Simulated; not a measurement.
Input file for the program:

Input:
```yaml
crystal:
  lattice:
    - [8.42306, 0.0, 0.0]
    - [0.0, 2.92836, 0.0]
    - [0.0, 0.0, 3.45933]
  atoms:
    - { symbol: Ti, position: [0.1221, 0.25, 0.1277] }
    - { symbol: Ti, position: [0.3779, 0.75, 0.6277] }
    - { symbol: Ti, position: [0.8779, 0.75, 0.8723] }
    - { symbol: Ti, position: [0.6221, 0.25, 0.3723] }
    - { symbol: C, position: [0.8495, 0.25, 0.5023] }
    - { symbol: C, position: [0.6505, 0.75, 0.0023] }
    - { symbol: C, position: [0.1505, 0.75, 0.4977] }
    - { symbol: C, position: [0.3495, 0.25, 0.9977] }
kpoints:
  mp_grid: { grid: [3, 8, 7] }
basis: { xc_grid: 2 }
hamiltonian:
  xc: pbe
  pseudopotentials: { paw: { folder: ./paw }, kind: paw }
scf:
  occupations: { method: gaussian, width: 0.05 }
relax:
  f_tol: 0.02
  max_steps: 150
  cell: {}
output: { eigenvalues: true }
```

Output (shortened):

```
Pseudopotential: Ti, paw, valence charge 12
Pseudopotential: C, paw, valence charge 4
Functional definition: PBE
Crystal: 8 atoms, lattice volume = 85.327 Å³
Basis set: ecut = 420 eV, 1663 PW (Γ), exchange–correlation on 120×40×48 points (8 copies of the dense FFT grid, shifted against one another)
Bands: 40, of which v1, the nominal top of the filled ones, is band 32 counted from 1 (31 counted from 0)
Symmetry: 8 space group operations
Space group: Pnma (ITA 62), of the structure as read, at distance tolerance 4.4e-5 Å
k-points: 40 of 168
SCF 1 converged in 8 iterations: F = -10999.743684 eV  dr2 = 2.02e-8
relax step   1: F+E_penalty+E_count = -10999.74368378 eV  Δ(F+E_penalty+E_count) = +0.000e0 eV  max|allowed force component| = 2.559e0 eV/Å  Δτ_max = 0.0000 Å  P = +17.568 GPa  Ω = 85.327 Å³  (8 SCF iters, dr2 threshold 1.00e-7 eV, accepted)
Crystal: 8 atoms, lattice volume = 87.142 Å³
Basis set: ecut = 420 eV, 1729 PW (Γ), exchange–correlation on 120×40×48 points (8 copies of the dense FFT grid, shifted against one another)
the search or the solves at the SCF's close seem to have found levels that the self-consistency loop had missed (the run counts 3) …
SCF 2 converged in 6 iterations: F = -11003.130671 eV  dr2 = 2.90e-7
relax step   2: F+E_penalty+E_count = -11003.13067111 eV  Δ(F+E_penalty+E_count) = -3.387e0 eV  max|allowed force component| = 2.713e0 eV/Å  Δτ_max = 0.1119 Å  P = +5.415 GPa  Ω = 87.142 Å³  energy of the carried Pulay correction = -2.049e-3 eV  (6 SCF iters, …
Crystal: 8 atoms, lattice volume = 85.583 Å³
Basis set: ecut = 420 eV, 1689 PW (Γ), exchange–correlation on 120×40×48 points (8 copies of the dense FFT grid, shifted against one another)
the search or the solves at the SCF's close seem to have found levels that the self-consistency loop had missed (the run counts 1) …
SCF 3 converged in 6 iterations: F = -11005.409815 eV  dr2 = 1.79e-7
relax step   3: F+E_penalty+E_count = -11005.40981492 eV  Δ(F+E_penalty+E_count) = -2.279e0 eV  max|allowed force component| = 2.451e0 eV/Å  Δτ_max = 0.1327 Å  P = -0.184 GPa  Ω = 85.583 Å³  energy of the carried Pulay correction = -2.918e-4 eV  (6 SCF iters, …
Crystal: 8 atoms, lattice volume = 82.284 Å³
Basis set: ecut = 420 eV, 1595 PW (Γ), exchange–correlation on 120×40×48 points (8 copies of the dense FFT grid, shifted against one another)
SCF 4 converged in 6 iterations: F = -11007.014250 eV  dr2 = 3.12e-7
relax step   4: F+E_penalty+E_count = -11007.01425015 eV  Δ(F+E_penalty+E_count) = -1.604e0 eV  max|allowed force component| = 1.381e0 eV/Å  Δτ_max = 0.1948 Å  P = +2.056 GPa  Ω = 82.284 Å³  energy of the carried Pulay correction = +3.536e-3 eV  (6 SCF iters, …
Crystal: 8 atoms, lattice volume = 81.652 Å³
Basis set: ecut = 420 eV, 1587 PW (Γ), exchange–correlation on 120×40×48 points (8 copies of the dense FFT grid, shifted against one another)
SCF 5 converged in 6 iterations: F = -11008.115180 eV  dr2 = 5.07e-7
relax step   5: F+E_penalty+E_count = -11008.11517954 eV  Δ(F+E_penalty+E_count) = -1.101e0 eV  max|allowed force component| = 9.785e-1 eV/Å  Δτ_max = 0.2000 Å  P = +1.023 GPa  Ω = 81.652 Å³  energy of the carried Pulay correction = +4.287e-3 eV  (6 SCF …
Crystal: 8 atoms, lattice volume = 81.067 Å³
Basis set: ecut = 420 eV, 1593 PW (Γ), exchange–correlation on 120×40×48 points (8 copies of the dense FFT grid, shifted against one another)
the search or the solves at the SCF's close seem to have found levels that the self-consistency loop had missed (the run counts 2) …
SCF 6 converged in 7 iterations: F = -11008.991902 eV  dr2 = 1.12e-7
relax step   6: F+E_penalty+E_count = -11008.99190197 eV  Δ(F+E_penalty+E_count) = -8.767e-1 eV  max|allowed force component| = 3.946e-1 eV/Å  Δτ_max = 0.2000 Å  P = +0.938 GPa  Ω = 81.067 Å³  energy of the carried Pulay correction = +4.987e-3 eV  (7 SCF …
Crystal: 8 atoms, lattice volume = 81.278 Å³
Basis set: ecut = 420 eV, 1621 PW (Γ), exchange–correlation on 120×40×48 points (8 copies of the dense FFT grid, shifted against one another)
SCF 7 converged in 6 iterations: F = -11009.095447 eV  dr2 = 4.65e-7
relax step   7: F+E_penalty+E_count = -11009.09544740 eV  Δ(F+E_penalty+E_count) = -1.035e-1 eV  max|allowed force component| = 2.715e-2 eV/Å  Δτ_max = 0.0823 Å  P = +0.122 GPa  Ω = 81.278 Å³  energy of the carried Pulay correction = +4.734e-3 eV  (6 SCF …
Crystal: 8 atoms, lattice volume = 81.315 Å³
Basis set: ecut = 420 eV, 1629 PW (Γ), exchange–correlation on 120×40×48 points (8 copies of the dense FFT grid, shifted against one another)
SCF 8 converged in 6 iterations: F = -11009.096571 eV  dr2 = 1.80e-9
relax step   8: F+E_penalty+E_count = -11009.09657139 eV  Δ(F+E_penalty+E_count) = -1.124e-3 eV  max|allowed force component| = 1.705e-3 eV/Å  Δτ_max = 0.0050 Å  P = +0.000 GPa  Ω = 81.315 Å³  energy of the carried Pulay correction = +4.689e-3 eV  (6 SCF …
Crystal: 8 atoms, lattice volume = 81.316 Å³
SCF 9 converged in 6 iterations: F = -11009.096585 eV  dr2 = 1.13e-11
relax step   9: F+E_penalty+E_count = -11009.09658509 eV  Δ(F+E_penalty+E_count) = -1.370e-5 eV  max|allowed force component| = 5.346e-4 eV/Å  Δτ_max = 0.0002 Å  P =  0.000 GPa  Ω = 81.316 Å³  energy of the carried Pulay correction = +4.688e-3 eV  (6 SCF …
Crystal: 8 atoms, lattice volume = 81.316 Å³
Basis set: ecut = 420 eV, 1629 PW (Γ), exchange–correlation on 120×48×48 points (8 copies of the dense FFT grid, shifted against one another)
SCF 10 converged in 6 iterations: F = -11009.096835 eV  dr2 = 2.76e-12
relax step  10: F+E_penalty+E_count = -11009.09683511 eV  Δ(F+E_penalty+E_count) = -2.500e-4 eV  max|allowed force component| = 5.326e-4 eV/Å  Δτ_max = 0.0000 Å  P = +0.063 GPa  Ω = 81.316 Å³  stress off target by 1.58e-1 GPa  SCF on the basis re-selected at …
Crystal: 8 atoms, lattice volume = 81.336 Å³
SCF 11 converged in 6 iterations: F = -11009.096835 eV  dr2 = 6.49e-12
relax step  11: F+E_penalty+E_count = -11009.09683474 eV  Δ(F+E_penalty+E_count) = +3.761e-7 eV  max|allowed force component| = 1.448e-4 eV/Å  Δτ_max = 0.0000 Å  P = +0.000 GPa  Ω = 81.336 Å³  energy of the carried Pulay correction = -2.951e-5 eV  (6 SCF …
Crystal: 8 atoms, lattice volume = 81.336 Å³
SCF 12 converged in 6 iterations: F = -11009.096862 eV  dr2 = 7.76e-13
relax step  12: F+E_penalty+E_count = -11009.09686182 eV  Δ(F+E_penalty+E_count) = -2.709e-5 eV  max|allowed force component| = 1.448e-4 eV/Å  Δτ_max = 0.0000 Å  P = +0.001 GPa  Ω = 81.336 Å³  stress off target by 6.27e-3 GPa  SCF on the basis re-selected at …
SCF converged after 6 iterations
Free energy (F): -11009.096862 eV
Harris-Foulkes:  -11009.096862 eV  (|F-HF|=3.64e-12)
Internal energy: -11009.094004 eV  (E = F + TS)
E sigma→0 (E₀):  -11009.095433 eV
Entropy (-TS):   -0.002858 eV (-0.357 meV/atom)
Fermi energy:    14.559036 eV
--- Per-component energies (eV) ---
  E_band       = -449.043101
  E_kinetic    = 1465.238084
  E_local      = -3319.005196  (includes V_loc(G=0)·N_el)
  E_nonlocal   = 331.421749
  E_hartree    = 1306.321436
  E_xc         = -658.491339
  E_vxc        = -821.802380  (∫ρ·V_xc dr)
  E_paw        = -4563.174390  (= ΣΔE_a)
  E_vpaw       = -717.538043  (= ΣTr[D̂ρ^β])
  E_aug_tail   = -0.000228  (compensation charges beyond the density's cutoff)
  E_ewald      = -5571.404121
  E_smearing   = -0.002858  (= −TS)
  E_closure    =  0.000000  (closes the sum)
  Σ components = -11009.096862   (vs F -11009.096862, Δ=0.00e0)
--- Forces (eV/Å), atoms counted from 1 ---
  atom   1  Ti    -0.00004164     0.00000000    -0.00011811
  atom   2  Ti     0.00004164     0.00000000    -0.00011811
  atom   3  Ti     0.00004164     0.00000000     0.00011811
  atom   4  Ti    -0.00004164     0.00000000     0.00011811
  atom   5  C      0.00002344     0.00000000    -0.00014475
  atom   6  C     -0.00002344     0.00000000    -0.00014475
  atom   7  C     -0.00002344     0.00000000     0.00014475
  atom   8  C      0.00002344     0.00000000     0.00014475
  max |Σ_I F_I| component: 0.0 eV/Å
--- Stress (GPa, compression-positive) ---
        0.006268       0.000000       0.000000
        0.000000       0.001363       0.000000
        0.000000       0.000000      -0.005167
  P = ⅓ Tr σ = 0.0008 GPa (0.008 kbar)
--- Band table (eV; the first three rows and the last of 40) ---
  k-point 0: bands = ["-41.9378", "-41.8890", "-41.8890", "-41.8400", "-18.4124", "-18.2051", "-18.2050", "-18.1471", "-18.1463", "-18.0627", "-18.0627", "-18.0616", "-18.0616", "-17.9782", "-17.9769", "-17.9763", "2.2223", "3.7005", "3.7005", "4.4987", …
  k-point 1: bands = ["-41.9284", "-41.8845", "-41.8845", "-41.8403", "-18.3865", "-18.2587", "-18.2587", "-18.1881", "-18.1322", "-18.0559", "-18.0559", "-18.0520", "-18.0520", "-18.0366", "-17.9933", "-17.9798", "2.5241", "3.9698", "3.9698", "4.6939", …
  k-point 2: bands = ["-41.9048", "-41.8742", "-41.8742", "-41.8436", "-18.3726", "-18.3726", "-18.3160", "-18.2763", "-18.1732", "-18.0938", "-18.0436", "-18.0405", "-18.0405", "-18.0359", "-18.0359", "-17.9881", "3.3484", "4.6925", "4.6925", "5.1234", …
  k-point 39: bands = ["-41.8417", "-41.8417", "-41.8417", "-41.8417", "-18.3891", "-18.3891", "-18.3455", "-18.3455", "-18.2183", "-18.2183", "-18.1712", "-18.1712", "-18.1367", "-18.1367", "-18.1360", "-18.1360", "4.6528", "4.6528", "4.9541", "4.9541", …
--- Relaxed structure (10 steps of the walk, 10 accepted, 2 SCFs on fresh bases) ---
  F+E_penalty+E_count = -11009.09686182 eV   max|allowed force component| = 1.448e-4 eV/Å   (the final SCF, on the basis selected at the relaxed cell)
  cell:  # Å, volume = 81.3358 Å³
    - [8.656043690648007, 0.0, 0.0]
    - [0.0, 3.064107563756943, 0.0]
    - [0.0, 0.0, 3.0666072942812166]
  atoms:
    - { symbol: Ti, position: [0.1250002218918383, 0.25, 0.25000205842488255] }
    - { symbol: Ti, position: [0.37499977810816176, 0.7500000000000002, 0.7500020584248828] }
    - { symbol: Ti, position: [0.8749997781081619, 0.7500000000000002, 0.7499979415751175] }
    - { symbol: Ti, position: [0.6250002218918382, 0.25, 0.24999794157511754] }
    - { symbol: C, position: [0.8749998175020236, 0.25, 0.2500037649607593] }
    - { symbol: C, position: [0.6250001824979764, 0.7500000000000002, -0.2499962350392406] }
    - { symbol: C, position: [0.12500018249797648, 0.7500000000000002, 0.7499962350392406] }
    - { symbol: C, position: [0.3749998175020235, 0.25, 1.2499962350392408] }
```

Cost: very roughly 2.9 core-minutes on shared cores.

The PBE relaxation took the made-up Pnma starting cell to rock salt (Fm-3m), apart from tiny deviations from cubic symmetry. The run is not spin-polarised.

Potentials: the earlier of the program's two PAW sets.

The program is a plane-wave DFT code.
